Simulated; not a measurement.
Sb:
```
CELL_PARAMETERS angstrom
      2.19524     1.26742     1.79695
     -2.19524     1.26742     1.79695
      0.00000    -2.53484     1.79695
ATOMIC_POSITIONS crystal
  Sb 0.00000 0.00000 0.00000
```

Relaxed with PBE. Special points in fractions of this cell's reciprocal vectors: Γ (0.000, 0.000, 0.000); T (0.500, 0.500, 0.500); H2 (0.502, 0.498, 0.500); H0 (0.500, -0.498, 0.498); L (0.500, 0.000, 0.000); S0 (0.499, -0.499, 0.000); S2 (0.501, 0.000, 0.499); F (0.500, 0.000, 0.500).

Task: List the band energies nearest the Fermi level at these points for plane-wave PAW PBE.

Result: In eV from the Fermi level; about four levels below and three above (degenerate sets whole), none deeper than 8.9 eV; … stands for higher levels left out; points with the same levels are listed once.

```json
[
 {"k": "Γ", "below": "–", "above": "3.19 3.19 3.20"},
 {"k": "T", "below": "-4.64 -1.69 -1.66 -1.66", "above": "4.81 …"},
 {"k": "L", "below": "-5.60", "above": "5.17 5.18 9.39"},
 {"k": "S0", "below": "-7.46 -3.58 -3.56", "above": "2.15 7.20 13.06"}
]
```

Space group R-3m (simple rhombohedral). A made-up cell: these elements were put on the sites of a structure type. Its sites differ from those of the usual phase in this space group: another stacking or structure type. Symmetry was held in the PBE relaxation; its stability against distortions is not shown here. The volume moved by -32 % from the start of the relaxation. Spin–orbit coupling is left out wherever it is not named.

Potentials: the later of the program's two PAW sets.
